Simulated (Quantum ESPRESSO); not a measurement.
```
CELL_PARAMETERS angstrom
      3.82287    -3.82432     0.00000
      3.82287     3.82432     0.00000
     -0.00053     0.00000     5.40652
ATOMIC_POSITIONS crystal
  K  0.99805 0.99805 0.99998
  Ca 0.49789 0.49789 0.48521
  Cl 0.49552 0.99942 0.48278
  Cl 0.99942 0.49552 0.48278
  Cl 0.50729 0.50729 0.98514
```
The geometry is a computed Materials Project entry, not a measured one. It is KCaCl3 in Cm; whether this form has been observed was not checked. Stability against distortions was not tested.

A lattice sum over point charges, one formal value an element (K +1, Ca +2, Cl -1), with no Sternheimer factor, costs far less than a self-consistent run. Taken along the main axis of each site's self-consistent tensor, it gives:

| site | V along that axis, point charges (a.u.) |
|---|---|
| Cl1 (atoms 3, 4) | 0.040 |
| Cl2 (atom 5) | 0.040 |

Problem. How do the values of the PAW reconstruction of the field gradient on a scalar-relativistic PBE ground state (a modified build of Quantum ESPRESSO, JTH datasets) compare?

Solution. 
```json
[
 {"site": "Cl1", "Vzz, PAW (a.u.)": "0.349", "PAW over point charges": "8.7"},
 {"site": "Cl2", "Vzz, PAW (a.u.)": "0.350", "PAW over point charges": "8.7"}
]
```
  Cores are frozen. Against all-electron runs on small test molecules, this scheme's |Vzz| missed by −3 to −9 % on Cl.
